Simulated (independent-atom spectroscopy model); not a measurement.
NbCd₃: photoelectron survey

Material: NbCd₃, density 9.538 g/cm³ (from a cell in the Crystallography Open Database). Simulated without chemical shifts from Dirac-Slater cross sections, dipole angular factors and TPP-2M paths; analyser transmission is flat. The TPP-2M gap parameter is set to 0, which shortens the paths if the solid is an insulator. At this photon energy non-dipole terms are ignored and TPP-2M is extrapolated. Listed are full shells bound by more than 14 eV, with kinetic energy above 150 eV and area above 1 % of the strongest (a doublet is listed only if both partners pass the cuts on binding and kinetic energy, and then whole if its stronger partner passes 1 %); Auger lines and the 2s levels of N, O and F are left out, and shallow levels are bands in real solids.

Conditions: photon energy 5414.7 eV, 90° between source and analyser.

```
binding energy (eV)  assignment  relative intensity
               63.9       Cd 4p                 8.5
              109.8       Cd 4s                 4.4
              202.3    Nb 3d5/2                 1.0
              205.0    Nb 3d3/2                0.73
              360.6    Nb 3p3/2                 5.2
              376.1    Nb 3p1/2                 2.9
              405.2    Cd 3d5/2                 9.6
              411.9    Cd 3d3/2                 6.9
              466.6       Nb 3s                 4.5
              618.4    Cd 3p3/2                30.0
              652.6    Cd 3p1/2                16.4
              772.0       Cd 3s                19.8
             2371.0    Nb 2p3/2                25.3
             2465.0    Nb 2p1/2                13.6
             2698.0       Nb 2s                14.8
             3538.0    Cd 2p3/2               100.0
             3727.0    Cd 2p1/2                50.8
             4018.0       Cd 2s                35.8
```

Task: How do the shares of the listed intensity compare with the atomic fractions?

Result: Cd: 80.6 % of the intensity, 75.0 % of the atoms; Nb: 19.4 % of the intensity, 25.0 % of the atoms. Subshell cross sections and mean free paths differ from peak to peak.
